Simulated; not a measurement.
CdTe:
Space group P6₃mc (No. 186); a = b = 4.5835 Å, c = 7.5153 Å, α = β = 90.00°, γ = 120.00°

```csv
atom,site,symmetry,x,y,z
Cd,2b,3m.,0.3333,0.6667,0.0003
Te,2b,3m.,0.3333,0.6667,0.3747
```

Relaxed with PBEsol.

**Question.** Decompose the optical modes at the zone centre into irreducible representations, and say which are infrared and Raman allowed.

**Answer.** Point group 6mm: Γ_opt = A1 + 2B1 + E1 + 2E2. Infrared: A1, E1. Raman: A1, E1, E2.

**Question.** Assign frequencies (DFPT, DFT-PBEsol with PAW potentials; without the LO–TO term).

**Answer.** E2 27, B1 106, A1 140, E2 142, E1 143, B1 144 cm⁻¹.

Subscripts of B labels follow the axes of the standard setting.

Space group P6_3mc (wurtzite). The workflow started from a Materials Project entry (that database holds measured and hypothetical structures alike); the Crystallography Open Database copy checked does not list it. It is not the phase usual at ambient conditions (space group No. 216). The PBEsol relaxation kept the symmetry of its start; whether a distortion lowers the energy is not shown. Spin–orbit coupling is left out wherever it is not named.

Potentials: the earlier of the program's two PAW sets. The files were generated under PBE; for other functionals the program regenerates the frozen cores, and for LDA and PBEsol the local potential too.
